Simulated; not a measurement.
# How much do the gradients of NaZnInS3O12 depend on the method?

Cell: a Materials Project structure (computed, not necessarily an observed phase), atoms as given.

Space group R3c:H (No. 161); a = 8.7616, c = 23.0809 Å, γ = 120.00°.

| site | Wyckoff | site symmetry | x | y | z |
| --- | --- | --- | --- | --- | --- |
| Na | 6a | 3. | 0.0000 | 0.0000 | 0.4971 |
| Zn | 6a | 3. | 0.0000 | 0.0000 | 0.3500 |
| In | 6a | 3. | 0.0000 | 0.0000 | 0.6503 |
| S | 18b | 1 | 0.9638 | 0.3366 | 0.5843 |
| O13 | 18b | 1 | 0.2125 | 0.0252 | 0.3026 |
| O19 | 18b | 1 | 0.7803 | 0.9711 | 0.6974 |
| O25 | 18b | 1 | 0.0215 | 0.8278 | 0.4113 |
| O31 | 18b | 1 | 0.9814 | 0.1751 | 0.5886 |

One atom of each set is listed; the run and its k-mesh use a cell of 36 atoms with edges of 9.21, 9.21, 9.21 Å.

First run. Method: Kohn–Sham DFT, PBE, plane waves and PAW, scalar-relativistic, 420 eV cutoff, Γ-centred 3×3×3 k-points, Fermi–Dirac smearing 0.02 eV.

```
site  V_zz (10²¹ V/m²)     η
  Na             -0.78  0.00
  Zn             0.074  0.00
  In              0.23  0.00
   S             -1.70  0.29
 O13             14.65  0.12
 O19             15.34  0.17
 O25             14.37  0.20
 O31             15.02  0.29
```

Second run. The same atoms and settings, except that the functional is r2SCAN and the cutoff is 500 eV.

Q: Given the first result, estimate the second.

A: 

```
site   V_zz     η  change of V_zz
  Na  -0.81  0.00           -0.03
  Zn  0.067  0.00           -0.01
  In   0.20  0.00           -0.03
   S  -1.74  0.33           -0.04
 O13  14.95  0.12           +0.30
 O19  15.61  0.16           +0.27
 O25  14.76  0.19           +0.39
 O31  15.39  0.27           +0.37
```

The largest change of V_zz is on O25, from 14.37 to 14.76. In per cent, |V_zz| changes by +3 on Na, +2 on S, +2 to +3 on O (all sites that start above 0.5).

Without spin–orbit coupling (the program notes it for In) the gradients can shift by some per cent, and by up to a factor of two, as the program warns.
For the first run: The largest force is 0.4 eV/Å, so the atoms aren't at the calculated equilibrium and relaxing them would move these values.
For the second run: With these PAW files V_zz is typically within 2 to 3 % of all-electron values, but misses above 10 % occur on Zn.

Of two timed runs behind this (inputs of 36 atoms), the shorter took 1.8 min of wall time and the longer 3.5 min, on one thread of Arm Neoverse V1. Launch command: `dft run input.yaml --threads 1 --pin off --max-ram 2560MiB --backend cpu --events-out ev --progress --plain --runs-dir out`. The hosts were shared, and the program was a development build.
